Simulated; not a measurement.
Method: DFT PBEsol, scalar-relativistic, plane waves, PAW.

Structure of BaGe3Pt:

```
Ba Ge Pt
1.0
    -2.27498    2.27498    5.09660
     2.27498   -2.27498    5.09660
     2.27498    2.27498   -5.09660
Ba Ge Pt
1 3 1
Cartesian
  0.0000 0.0000 -0.0082
  0.0000 0.0000 4.0839
  0.0000 2.2750 2.5902
  2.2750 0.0000 2.5902
  0.0000 0.0000 6.6015
```

Plane waves to 420 eV, a k mesh through Γ of 12×12×12 on the computed 5-atom cell and Gaussian smearing (0.10 eV); no spin polarisation.

Levels along Γ–X–P–N–Γ–M–S | S0–Γ | X–R | G–M, in eV from the Fermi level, sorted by energy at each point. Points in fractions of the primitive reciprocal vectors: Γ (0.000 0.000 0.000), X (0.000 0.000 0.500), P (0.250 0.250 0.250), N (0.000 0.500 0.000), M (0.500 0.500 -0.500), S (0.300 0.700 -0.300), S0 (-0.300 0.300 0.300), R (-0.100 0.100 0.500), G (0.500 0.500 -0.100).
```csv
point,"k (1/Å, with 2π)",band 32,band 33,band 34,band 35,band 36,band 37,band 38
Γ,0.000,-3.01,-1.86,-1.86,0.46,0.46,1.00,1.49
-,0.140,-2.98,-1.73,-1.72,-0.14,0.01,1.54,1.67
-,0.279,-2.80,-1.54,-1.26,-0.92,-0.51,1.85,2.35
-,0.418,-2.70,-1.73,-1.17,-1.07,-0.19,2.06,2.42
-,0.558,-2.70,-1.82,-1.49,-1.29,0.92,1.98,2.71
-,0.698,-2.78,-1.90,-1.72,-1.72,2.17,2.31,2.81
-,0.837,-2.90,-2.17,-1.97,-1.83,2.54,3.04,3.33
X,0.977,-2.95,-2.34,-2.03,-1.86,2.44,3.49,3.98
-,1.020,-2.96,-2.33,-2.02,-1.87,2.39,3.49,3.96
-,1.065,-2.97,-2.31,-2.00,-1.88,2.26,3.48,3.88
-,1.109,-2.98,-2.28,-1.97,-1.91,2.09,3.48,3.79
-,1.153,-3.01,-2.24,-1.94,-1.93,1.91,3.47,3.70
-,1.197,-3.03,-2.19,-1.99,-1.89,1.76,3.47,3.62
-,1.241,-3.06,-2.14,-2.03,-1.86,1.66,3.48,3.56
P,1.285,-3.10,-2.09,-2.09,-1.85,1.62,3.51,3.51
-,1.383,-3.07,-2.14,-2.08,-1.70,1.68,3.25,3.40
-,1.482,-3.04,-2.12,-2.04,-1.43,1.78,2.62,3.19
-,1.581,-3.03,-2.08,-1.84,-1.12,1.69,2.00,3.11
-,1.679,-3.01,-2.05,-1.51,-0.80,1.01,1.87,2.82
-,1.778,-2.98,-2.01,-1.15,-0.56,0.43,1.77,2.27
-,1.877,-2.94,-1.97,-0.92,-0.41,0.18,1.64,1.89
N,1.975,-2.92,-1.95,-0.93,-0.26,0.10,1.48,1.87
-,2.083,-2.89,-1.92,-0.98,-0.41,0.04,1.62,2.01
-,2.191,-2.75,-1.83,-1.24,-0.58,-0.09,1.73,2.44
-,2.299,-2.48,-1.75,-1.55,-0.68,-0.16,1.73,2.53
-,2.407,-2.48,-1.74,-1.52,-0.81,-0.09,1.57,2.21
-,2.515,-2.74,-1.78,-1.53,-0.58,0.13,1.38,1.97
-,2.623,-2.96,-1.84,-1.76,0.02,0.36,1.22,1.66
Γ,2.731,-3.01,-1.86,-1.86,0.46,0.46,1.00,1.49
-,2.819,-2.82,-1.90,-1.90,0.54,0.54,1.02,1.45
-,2.907,-2.38,-2.01,-2.01,0.74,0.74,1.08,1.34
-,2.995,-2.14,-2.14,-1.82,1.03,1.03,1.19,1.23
-,3.083,-2.26,-2.26,-1.23,1.20,1.33,1.33,1.34
-,3.172,-2.37,-2.37,-0.72,1.31,1.56,1.56,1.56
-,3.260,-2.43,-2.43,-0.39,1.62,1.64,1.64,1.81
M,3.348,-2.45,-2.45,-0.29,1.65,1.65,1.97,1.99
-,3.427,-2.46,-2.25,-0.17,1.27,1.68,1.99,2.07
-,3.506,-2.48,-2.08,0.15,0.70,1.78,1.93,2.03
-,3.585,-2.50,-1.94,0.07,0.58,1.71,1.91,1.99
-,3.664,-2.50,-1.80,-0.52,0.80,1.47,1.77,2.04
-,3.743,-2.46,-1.66,-1.09,0.61,1.38,1.38,2.34
-,3.822,-2.39,-1.62,-1.50,0.25,0.98,1.35,2.67
S,3.901,-2.27,-2.06,-1.35,-0.14,0.59,1.35,2.93
S0,3.901,-2.27,-2.06,-1.35,-0.14,0.59,1.35,2.93
-,4.019,-2.55,-2.03,-1.15,-0.66,0.04,1.44,3.17
-,4.137,-2.73,-1.71,-1.32,-0.78,-0.43,1.64,3.21
-,4.255,-2.62,-1.65,-1.43,-0.76,-0.72,1.88,2.85
-,4.374,-2.50,-1.61,-1.47,-0.94,-0.55,1.75,2.48
-,4.492,-2.73,-1.67,-1.34,-0.95,-0.11,1.45,2.14
-,4.610,-2.97,-1.81,-1.71,-0.13,0.29,1.25,1.74
Γ,4.729,-3.01,-1.86,-1.86,0.46,0.46,1.00,1.49
X,4.729,-2.95,-2.34,-2.03,-1.86,2.44,3.49,3.98
-,4.756,-2.95,-2.33,-2.05,-1.83,2.44,3.48,3.98
-,4.784,-2.95,-2.31,-2.11,-1.78,2.42,3.46,3.96
-,4.812,-2.94,-2.28,-2.17,-1.71,2.40,3.40,3.92
-,4.840,-2.93,-2.23,-2.23,-1.63,2.37,3.32,3.83
-,4.868,-2.92,-2.28,-2.18,-1.55,2.33,3.20,3.71
-,4.895,-2.90,-2.34,-2.11,-1.47,2.28,3.04,3.60
R,4.923,-2.88,-2.38,-2.04,-1.38,2.24,2.85,3.51
G,4.923,-2.88,-2.38,-2.04,-1.38,2.24,2.85,3.51
-,5.035,-2.84,-2.39,-1.66,-0.97,1.93,2.02,3.06
-,5.147,-2.94,-1.94,-1.19,-0.49,0.96,1.82,2.59
-,5.258,-3.04,-1.18,-0.66,0.01,0.08,1.68,2.19
-,5.370,-3.08,-0.81,-0.27,0.01,0.41,1.64,1.92
-,5.482,-2.96,-1.49,0.27,0.62,0.73,1.77,1.97
-,5.593,-2.66,-2.05,-0.07,1.23,1.34,2.00,2.21
M,5.705,-2.45,-2.45,-0.29,1.65,1.65,1.97,1.99
```

Spin-orbit coupling is left out, which matters for the bands of heavy elements.

Cost: 1 run of about 7.2 core-minutes, on Arm Neoverse V1 (shared hosts).